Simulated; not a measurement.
KLuS$_{2}$ in space group R-3m (No. 166; Lu on 3b, K on 3a, S on 6c) at seven volumes, plane-wave PAW PBEsol, shape and atoms relaxed at each. One row is withheld.

```json
[
 {"V (Å³/atom)": "21.787", "P (GPa)": "5.72", "gap on the k-mesh (eV)": "1.78"},
 {"V (Å³/atom)": "22.505", "P (GPa)": "?", "gap on the k-mesh (eV)": "?"},
 {"V (Å³/atom)": "23.223", "P (GPa)": "1.60", "gap on the k-mesh (eV)": "2.01"},
 {"V (Å³/atom)": "23.942", "P (GPa)": "0.00", "gap on the k-mesh (eV)": "2.10"},
 {"V (Å³/atom)": "24.660", "P (GPa)": "-1.35", "gap on the k-mesh (eV)": "2.19"},
 {"V (Å³/atom)": "25.378", "P (GPa)": "-2.49", "gap on the k-mesh (eV)": "2.26"},
 {"V (Å³/atom)": "26.096", "P (GPa)": "-3.46", "gap on the k-mesh (eV)": "2.33"}
]
```

Q: Fit the shown pressures and predict the withheld one.

A: P = (3/2)B₀(x^(7/2) − x^(5/2))[1 + (3/4)(B′ − 4)(x − 1)] with x = (V₀/V)^(2/3). Least squares on the six rows gives V₀ = 23.943 Å³/atom, B₀ = 48.9 GPa, B′ = 4.56. At V = 22.505, x = 1.0422 and P = 3.49 GPa. The run itself gave 3.49 GPa.

Q: Do the same for the gap.

A: A parabola in y = ln(V/V₀) gives E_g = 2.10 + (3.0)y + (-4)y² eV; at y = -0.0619 that is 1.90 eV. The run gave 1.90 eV.

The workflow started from an entry of the Crystallography Open Database (COD, 301 K). Whether it is the stable phase at ambient conditions was not checked. The cell was relaxed with PBEsol under the symmetry of its start; of distortions, only those at the zone centre were tested. Scalar-relativistic: spin–orbit coupling is off unless named, which matters more the heavier the elements.

Potentials: the later of the program's two PAW sets.
